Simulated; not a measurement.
Values for one crystal, relaxed and computed with PBE (plane waves, PAW); other levels are named.

- Volume per atom: 10.54 Å³
- Electronic character: metallic (no gap)
- Bulk modulus (Birch–Murnaghan fit): 196 GPa
- Formation energy from the elements (no fitted shifts): -0.83 eV/atom
- Density of states at the Fermi level: 0.18 states/eV per atom (mean over ±0.08 eV)
- Pressure derivative B′: 4.6

Question: Which of these materials gives this?
A) SnO, P-6m2 (Sn on 1a, O on 1f)
B) CoPdO2, R-3m (Pd on 3a, Co on 3b, O on 6c)
C) VGe2, P6/mmm (V on 1a, Ge on 2d)
D) BiB, rock salt

Answer: B, CoPdO2, R-3m (Pd on 3a, Co on 3b, O on 6c)

Symmetry was held in the PBE relaxation. The workflow began spin-polarised and lost its moments. No Hubbard U is applied. The compound may be a true metal, but semilocal functionals without U, or a wrong spin order, can also close a gap. The references are the lowest solids computed at this level, not always the standard phases (solids in place of the gases). Scalar-relativistic: spin–orbit coupling is off unless named, which matters more the heavier the elements.

Potentials: the later of the program's two PAW sets.
